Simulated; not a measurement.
CaSe (rock salt, Fm-3m) under volume change, plane-wave PAW PBE, scaled uniformly.

| V (Å³/atom) | E − E(relaxed) (meV/atom) | P (GPa) | gap on the k-mesh (eV) |
|---|---|---|---|
| 24.056 | 37.6 | 5.48 | 1.84 |
| 24.849 | 15.8 | 3.37 | 1.93 |
| 25.642 | 3.8 | 1.56 | 2.01 |
| 26.435 | 0.0 | 0.01 | 2.08 |
| 27.229 | 3.4 | -1.33 | 2.15 |
| 28.022 | 12.8 | -2.47 | 2.20 |
| 28.815 | 27.5 | -3.45 | 2.25 |

**Question.** What does a third-order Birch–Murnaghan fit give for V₀, B₀ and B′?

**Answer.** V₀ = 26.44 Å³/atom, B₀ = 47.8 GPa, B′ = 4.1.

**Question.** How does the gap respond to pressure near equilibrium?

**Answer.** dE_g/d ln V ≈ 2.2 eV, so dE_g/dP = −(dE_g/d ln V)/B₀ ≈ -46 meV/GPa (for the gap sampled on this mesh).

Symmetry was held in the PBE relaxation. Spin–orbit coupling is left out wherever it is not named.

Potentials: the later of the program's two PAW sets.
